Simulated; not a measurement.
Data:

KF (rock salt, Fm-3m), a = 5.3691 Å, b = 5.3691 Å, c = 5.3691 Å, α = 90.00°, β = 90.00°, γ = 90.00°; the cell used has 2 atoms.

This is the HSE06-relaxed structure.

Task: All from the unnamed program at the HSE06 level (PAW), unless another level is named. Give the band gap.

Result: 8.10 eV (direct).

Task: Give the valence-band maximum.

Result: at Γ.

The HSE06 relaxation kept the symmetry of its start. The hybrid was solved on a coarse mesh, the path and, where they were found, the r²SCAN edge points; its band edges are the extreme levels among these.

Potentials: the later of the program's two PAW sets.
